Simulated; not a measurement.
The relaxed structure here is a generated cell of TiB2: the first start was made by placing the elements on the sites of a structure type, and the end was not matched to a known phase here, so it may be hypothetical. Known forms of TiB2 include space group No. 191.

A relaxed structure of TiB$_{2}$. Space group R-3m (No. 166). These are r2SCAN (plane waves to 500 eV, PAW, scalar-relativistic) values and carry that method's errors.

Space group R-3m, hexagonal axes (No. 166); a = 3.0183 Å, b = 3.0183 Å, c = 21.2885 Å, α = 90.00°, β = 90.00°, γ = 120.00°

| atom | site | symmetry | x | y | z |
|---|---|---|---|---|---|
| Ti | 6c | 3m | 0.0000 | 0.0000 | 0.4248 |
| B | 6c | 3m | 0.0000 | 0.0000 | 0.3214 |
| B | 6c | 3m | 0.0000 | 0.0000 | 0.1644 |
(The calculation used a cell of 6 atoms; values per cell refer to that cell.)

* **Volume per atom**: 9.33 Å³
* **Band gap**: no gap (metallic)
* **Density of states at the Fermi level**: about 0.34 states/eV/atom (0.05 eV Fermi–Dirac broadening, 18×18×18 k-mesh)
* **Shortest distances**: B–B 1.75 Å; B–Ti 2.20 Å; Ti–Ti 3.02 Å
* **k-mesh**: 18×18×18

Band energies at high-symmetry points (eV from the Fermi level; labels of this space group; no spin-orbit coupling), from −5 eV up to 2.8 eV:

| point | energies |
|---|---|
| Γ | -2.61 -2.10 -1.61 -1.61 0.74 0.74 0.96 0.96 1.27 1.31 1.31 |
| T | -4.52 -1.57 -1.57 -0.93 -0.01 -0.01 1.02 1.36 1.36 2.63 2.63 |
| H2 | -4.81 -2.45 -2.35 -1.36 -1.28 0.55 2.08 |
| H0 | -4.81 -2.45 -2.35 -1.36 -1.28 0.55 2.08 |
| L | -3.83 -3.39 -2.95 -1.80 -1.52 -0.71 -0.28 |
| S0 | -4.83 -2.43 -2.38 -1.33 -1.31 0.53 2.09 |
| S2 | -4.83 -2.43 -2.38 -1.33 -1.31 0.53 2.09 |
| F | -3.91 -2.93 -2.51 -2.07 -1.19 -0.92 -0.82 2.02 |

No spin polarisation in the result.

The run could not lose the symmetry of its start: the end is stationary, and may be a saddle point rather than a minimum.

It was reached from a disturbed copy of a Fm-3m (No. 225) cell (fluorite type), against which it lies -1.37 eV/atom.
